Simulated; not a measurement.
# CdSe with an Se vacancy: gradients before and after relaxing the atoms

Start: a supercell of CdSe (wurtzite type, P6_3mc) built from a COD entry (the entry's cell lengths or inner coordinates differ somewhat from later room-temperature determinations), with all atoms left at the host's positions.

Space group P3m1 (No. 156); a = 8.6000, c = 14.0400 Å, γ = 120.00°.

| site | Wyckoff | site symmetry | x | y | z |
| --- | --- | --- | --- | --- | --- |
| Cd1 | 1a | 3m. | 0.0000 | 0.0000 | 0.0000 |
| Cd2 | 1a | 3m. | 0.0000 | 0.0000 | 0.5000 |
| Cd3 | 3d | .m. | 0.0000 | 0.5000 | 0.0000 |
| Cd4 | 3d | .m. | 0.0000 | 0.5000 | 0.5000 |
| Cd9 | 3d | .m. | 0.1667 | 0.8333 | 0.2500 |
| Cd10 | 3d | .m. | 0.1667 | 0.8333 | 0.7500 |
| Cd15 | 1c | 3m. | 0.6667 | 0.3333 | 0.2500 |
| Cd16 | 1c | 3m. | 0.6667 | 0.3333 | 0.7500 |
| Se17 | 1a | 3m. | 0.0000 | 0.0000 | 0.6925 |
| Se18 | 3d | .m. | 0.0000 | 0.5000 | 0.1925 |
| Se19 | 3d | .m. | 0.0000 | 0.5000 | 0.6925 |
| Se24 | 3d | .m. | 0.1667 | 0.8333 | 0.4425 |
| Se25 | 3d | .m. | 0.1667 | 0.8333 | 0.9425 |
| Se30 | 1c | 3m. | 0.6667 | 0.3333 | 0.4425 |
| Se31 | 1c | 3m. | 0.6667 | 0.3333 | 0.9425 |

One atom of each set is listed.

All values are calculated (DFT, PBE, plane waves and PAW, scalar-relativistic, 420 eV cutoff, Γ-centred 3×3×2 k-points, Fermi–Dirac smearing 0.01 eV, cell charge +2), not measured.

The largest force at the start is 0.90 eV/Å. Relaxing the ions at fixed cell moves them by 0.519 Å at most (atom 1, Cd) and 0.192 Å rms.

```json
{"site": "Cd1", "moved (Å)": "0.519", "first shell before": "3 Se at 2.61 Å", "first shell after": "3 Se at 2.55 Å", "V_zz before (10²¹ V/m²)": "21.0", "η before": "0.00"}
{"site": "Cd2", "moved (Å)": "0.114", "first shell before": "4 Se at 2.61–2.70 Å", "first shell after": "4 Se at 2.61–2.64 Å", "V_zz before (10²¹ V/m²)": "2.26", "η before": "0.00"}
{"site": "Cd3", "moved (Å)": "0.090", "first shell before": "4 Se at 2.61–2.70 Å", "first shell after": "4 Se at 2.58–2.66 Å", "V_zz before (10²¹ V/m²)": "4.04", "η before": "0.18"}
{"site": "Cd4", "moved (Å)": "0.090", "first shell before": "4 Se at 2.61–2.70 Å", "first shell after": "4 Se at 2.61–2.64 Å", "V_zz before (10²¹ V/m²)": "2.23", "η before": "0.51"}
{"site": "Cd9", "moved (Å)": "0.427", "first shell before": "3 Se at 2.61–2.70 Å", "first shell after": "3 Se at 2.56–2.59 Å", "V_zz before (10²¹ V/m²)": "18.66", "η before": "0.09"}
{"site": "Cd10", "moved (Å)": "0.051", "first shell before": "4 Se at 2.61–2.70 Å", "first shell after": "4 Se at 2.61–2.67 Å", "V_zz before (10²¹ V/m²)": "4.59", "η before": "0.04"}
{"site": "Cd15", "moved (Å)": "0.316", "first shell before": "4 Se at 2.61–2.70 Å", "first shell after": "4 Se at 2.55–2.66 Å", "V_zz before (10²¹ V/m²)": "1.35", "η before": "0.00"}
{"site": "Cd16", "moved (Å)": "0.132", "first shell before": "4 Se at 2.61–2.70 Å", "first shell after": "4 Se at 2.61–2.66 Å", "V_zz before (10²¹ V/m²)": "2.79", "η before": "0.00"}
{"site": "Se17", "moved (Å)": "0.024", "first shell before": "4 Cd at 2.61–2.70 Å", "first shell after": "4 Cd at 2.61–2.63 Å", "V_zz before (10²¹ V/m²)": "-1.36", "η before": "0.00"}
{"site": "Se18", "moved (Å)": "0.148", "first shell before": "4 Cd at 2.61–2.70 Å", "first shell after": "4 Cd at 2.59–2.66 Å", "V_zz before (10²¹ V/m²)": "14.05", "η before": "0.39"}
{"site": "Se19", "moved (Å)": "0.036", "first shell before": "4 Cd at 2.61–2.70 Å", "first shell after": "4 Cd at 2.61 Å", "V_zz before (10²¹ V/m²)": "0.23", "η before": "0.65"}
{"site": "Se24", "moved (Å)": "0.057", "first shell before": "4 Cd at 2.61–2.70 Å", "first shell after": "4 Cd at 2.56–2.64 Å", "V_zz before (10²¹ V/m²)": "9.40", "η before": "0.04"}
{"site": "Se25", "moved (Å)": "0.055", "first shell before": "4 Cd at 2.61–2.70 Å", "first shell after": "4 Cd at 2.55–2.67 Å", "V_zz before (10²¹ V/m²)": "8.18", "η before": "0.19"}
{"site": "Se30", "moved (Å)": "0.159", "first shell before": "4 Cd at 2.61–2.70 Å", "first shell after": "4 Cd at 2.55–2.63 Å", "V_zz before (10²¹ V/m²)": "-0.83", "η before": "0.00"}
{"site": "Se31", "moved (Å)": "0.170", "first shell before": "4 Cd at 2.61–2.70 Å", "first shell after": "4 Cd at 2.58–2.66 Å", "V_zz before (10²¹ V/m²)": "-2.05", "η before": "0.00"}
```

Task: What are V_zz and η after the relaxation?

Result: 

```csv
site,V_zz after,η after,change of V_zz
Cd1,24.4,0.00,+3.47
Cd2,-3.04,0.00,-5.30
Cd3,3.77,0.84,-0.27
Cd4,-1.60,0.10,-3.83
Cd9,24.6,0.02,+5.99
Cd10,2.11,0.43,-2.48
Cd15,-7.68,0.00,-9.03
Cd16,4.50,0.00,+1.71
Se17,4.35,0.00,+5.71
Se18,-6.85,0.52,–
Se19,1.12,0.24,–
Se24,7.46,0.41,-1.94
Se25,4.69,0.48,–
Se30,3.60,0.00,+4.43
Se31,-1.50,0.00,+0.55
```

The largest change of V_zz along a kept axis is on Cd15, from 1.35 to -7.68. Small gradients that grow severalfold: Se19 (0.23 to 1.12). In per cent, |V_zz| changes by -54 to +61 on Cd, -27 to -21 on Se (all sites that start above 2, bar those whose gradient vanishes or changes sign or whose main axis turns by over 40°). Where |V_zz| stays above 0.1 and the axes keep their order, η moves most on Cd3, from 0.18 to 0.84. On Cd4 V_xx and V_yy change places (or their axes turn by over 50°), so the two values of η hide a larger change. V_zz changes sign on Cd2 (same axis), Cd4 (same axis), Se17 (same axis), Cd15 (same axis), Se30 (same axis). On Se18, Se25, Se19 the largest principal value lies along another axis in the second run, so the two V_zz can't be compared directly. The electronic state changes along with the positions (a gap opens), so the changes aren't those of geometry alone. The host's own positions weren't relaxed first, so part of the change far from the defect can be the host's relaxation.

The defect repeats with the cell of 31 atoms, so it feels its images: sites between two images don't show the values beside a lone defect, and zeros or small values of η there can come from the images' arrangement. Cd and Se carry a gradient in the pure host already, so the values there aren't the defect's effect alone. A uniform background compensates the cell's charge. Without spin–orbit coupling (the program notes it for Cd) the gradients can shift by some per cent, and by up to a factor of two, as the program warns.
Before: The run isn't spin-polarised, and a state with spin may lie lower. The defect cell has no gap above 0.1 eV on its mesh, so the values can hang on the smearing and the k-mesh. The neighbours have not yet relaxed around the defect (largest force 0.90 eV/Å), so a real crystal will differ.

Of two timed runs behind this (inputs of 31 atoms), the shorter took 2.1 min of wall time and the longer 7 min, on 4 threads of Arm Neoverse V1. Launch command: `dft run input.yaml --threads 4 --pin off --max-ram 8192MiB --backend cpu --events-out ev --progress --plain --runs-dir out`. The machines were shared, so the times are rough. The program was a development build.
